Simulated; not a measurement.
What does the program print for the nuclei with this input?

The cell is an entry of the Crystallography Open Database (COD) whose atoms were relaxed with PBE, the cell held.

```yaml
crystal:
  lattice:
    - [6.3978358814, 3.6937922684, 6.0991798393]
    - [-6.3978358814, 3.6937922684, 6.0991798393]
    - [0.0, -7.3875845367, 6.0991798393]
  atoms:
    - { symbol: Cs, position: [0.4124423637, 0.0875576363, 0.75] }
    - { symbol: Cs, position: [0.75, 0.4124423637, 0.0875576363] }
    - { symbol: Cs, position: [0.0875576363, 0.75, 0.4124423637] }
    - { symbol: Cs, position: [0.5875576363, 0.9124423637, 0.25] }
    - { symbol: Cs, position: [0.9124423637, 0.25, 0.5875576363] }
    - { symbol: Cs, position: [0.25, 0.5875576363, 0.9124423637] }
    - { symbol: Tl, position: [0.8524952331, 0.8524952331, 0.8524952331] }
    - { symbol: Tl, position: [0.6475047669, 0.6475047669, 0.6475047669] }
    - { symbol: Tl, position: [0.1475047669, 0.1475047669, 0.1475047669] }
    - { symbol: Tl, position: [0.3524952331, 0.3524952331, 0.3524952331] }
    - { symbol: Cl, position: [0.9080037439, 0.5919962561, 0.75] }
    - { symbol: Cl, position: [0.75, 0.9080037439, 0.5919962561] }
    - { symbol: Cl, position: [0.5919962561, 0.75, 0.9080037439] }
    - { symbol: Cl, position: [0.0919962561, 0.4080037439, 0.25] }
    - { symbol: Cl, position: [0.4080037439, 0.25, 0.0919962561] }
    - { symbol: Cl, position: [0.25, 0.0919962561, 0.4080037439] }
    - { symbol: Cl, position: [0.0874720214, 0.9184396649, 0.7331350904] }
    - { symbol: Cl, position: [0.7331350904, 0.0874720214, 0.9184396649] }
    - { symbol: Cl, position: [0.9184396649, 0.7331350904, 0.0874720214] }
    - { symbol: Cl, position: [0.5815603351, 0.4125279786, 0.7668649096] }
    - { symbol: Cl, position: [0.4125279786, 0.7668649096, 0.5815603351] }
    - { symbol: Cl, position: [0.7668649096, 0.5815603351, 0.4125279786] }
    - { symbol: Cl, position: [0.9125279786, 0.0815603351, 0.2668649096] }
    - { symbol: Cl, position: [0.0815603351, 0.2668649096, 0.9125279786] }
    - { symbol: Cl, position: [0.2668649096, 0.9125279786, 0.0815603351] }
    - { symbol: Cl, position: [0.4184396649, 0.5874720214, 0.2331350904] }
    - { symbol: Cl, position: [0.5874720214, 0.2331350904, 0.4184396649] }
    - { symbol: Cl, position: [0.2331350904, 0.4184396649, 0.5874720214] }
kpoints:
  mp_grid: { grid: [3, 3, 3] }
scf:
  occupations: { method: fermi_dirac, width: 0.02 }
hamiltonian:
  xc: r2scan
  pseudopotentials: { kind: paw }
output:
  forces: true
  stress: true
  populations: true
  efg:
    quadrupole_moments_barn: { Cs: -0.00343, Cl: -0.08112 }
    contact_densities: true
```

```sh
dft run input.yaml --threads 2 --pin off --max-ram 5120MiB --backend cpu --events-out ev --progress --plain --runs-dir out
```

Of the output, the block on the nuclei alone is shown; the set-up, the SCF iterations, energies, forces and stress are cut. One atom of each set with nearly equal values is shown.

```
--- PAW observables at the nuclei: V_zz in 10²¹ V/m², potentials from the cell's mean, atoms counted from 1 ---
  atom   1  Cs V_zz =    +1.166844   η = 0.4936   by run symmetry: allowed   C_q = -0.0968 MHz
            electrostatic potential = -9372.721309 V   contact ρ = 1899488.331499 e/Å³
  atom   7  Tl V_zz =   +11.564920   η = 0.0000   by run symmetry: allowed
            electrostatic potential = -17127.141727 V   contact ρ = 15276254.017200 e/Å³
  atom  11  Cl V_zz =    -9.686794   η = 0.1814   by run symmetry: allowed   C_q = +19.0004 MHz
            electrostatic potential = -1774.447333 V   contact ρ = 24062.502188 e/Å³
  atom  17  Cl V_zz =   +17.858669   η = 0.0717   by run symmetry: allowed   C_q = -35.0293 MHz
            electrostatic potential = -1774.642123 V   contact ρ = 24062.262617 e/Å³
```

The run took 1.8 min of wall time (3.5 min of CPU time) and 3.5 GiB at its peak, on 2 threads of Arm Neoverse V1 (aarch64; 28 cores open to the job, memory cap 5.0 GiB, no GPU), a shared host with a load of 0.9 a core.

Spin–orbit coupling is left out, which by the program's warning shifts gradients at and beside heavy atoms such as Tl by some per cent, and by up to a factor of two.
